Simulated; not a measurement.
YOF in space group R-3m (No. 166; Y on 6c, O on 6c, F on 6c) at seven volumes, PBEsol (plane waves, PAW), shape and atoms relaxed at each. One row is withheld.

```
V (Å³/atom)  P (GPa)  gap on the k-mesh (eV)
-----------  -------  ----------------------
11.736         16.89                    5.10
12.123         10.29                    5.05
12.510             ?                       ?
12.897          0.00                    4.96
13.284         -3.93                    4.91
13.671         -7.09                    4.87
14.058         -9.32                    4.85
```

Fit the shown pressures and predict the withheld one.

Third-order Birch–Murnaghan: P = (3/2)B₀(x^(7/2) − x^(5/2))[1 + (3/4)(B′ − 4)(x − 1)] with x = (V₀/V)^(2/3). Least squares on the six rows gives V₀ = 12.892 Å³/atom, B₀ = 139.1 GPa, B′ = 5.57. At V = 12.510, x = 1.0203 and P = 4.55 GPa. The run itself gave 4.71 GPa.

Do the same for the gap.

A parabola in y = ln(V/V₀) gives E_g = 4.95 + (-1.4)y + (2)y² eV; at y = -0.0301 that is 5.00 eV. The run gave 5.00 eV.

The first step of the workflow began from a Materials Project structure, measured or hypothetical; the Crystallography Open Database files this formula in space group No. 166, but the cells were not matched. Whether it is the stable phase at ambient conditions was not checked. The PBEsol relaxation kept the symmetry of its start; whether a distortion lowers the energy is not shown. The run is not spin-polarised. Spin–orbit coupling is left out wherever it is not named.

Potentials: the later of the program's two PAW sets.
